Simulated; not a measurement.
With PBE in a plane-wave PAW code, GaAs in the hexagonal phase (P6_3mc; Pearson symbol hP12) relaxes to a = 4.058 Å, c = 19.936 Å. Ga on 2a has 4 nearest neighbours from 2.49 Å (tetrahedral); Ga on 2b has 4 nearest neighbours from 2.48 Å (tetrahedral); Ga on 2b has 4 nearest neighbours from 2.49 Å (tetrahedral); As on 2a has 4 nearest neighbours from 2.49 Å (tetrahedral). Against the elements it lies at -0.35 eV/atom, with no fitted shifts.

It is gapped at this level: 0.17 eV (direct). The valence maximum lies at Γ and the conduction minimum at Γ. Electrons at the band edge weigh 0.011, 0.011, 0.013 mₑ (principal values).

The bulk modulus is 60.3 GPa.

The cell is a constructed one: a structure type filled with these elements; the Crystallography Open Database copy checked does not list it. It is not the phase usual at ambient conditions (space group No. 216). The PBE relaxation kept the symmetry of its start; its stability against distortions is not shown here. The references are the lowest solids computed at this level, not always the standard phases. Scalar-relativistic: spin–orbit coupling is off unless named, which matters more the heavier the elements.

Potentials: the later of the program's two PAW sets.
